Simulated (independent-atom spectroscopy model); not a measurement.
**Photon attenuation of BrNO**

Material: BrNO, density 2.741 g/cm³ (from a DFT-relaxed cell). Mixture-rule values, computed from tabulated elemental coefficients (Elam et al. 2002): photoabsorption, coherent and incoherent scattering.

```
hν (keV)  μ/ρ (cm²/g)  half-value layer (mm)  photo (%)  coherent (%)  incoherent (%)
       5        244.6                 0.0103       98.9           1.1             0.0
      10        37.07                 0.0682       96.0           3.8             0.2
    12.7        19.26                  0.131       94.0           5.5             0.5
      20        38.49                 0.0657       98.2           1.5             0.3
    25.2        20.68                  0.122       97.4           2.0             0.6
      40        5.810                  0.435       94.1           3.6             2.3
      80       0.9164                   2.76       78.7           7.0            14.2
     200       0.1674                   15.1       27.8           7.3            65.0
     328       0.1084                   23.3       10.2           4.3            85.5
     511      0.08339                   30.3        4.0           2.4            93.6
```
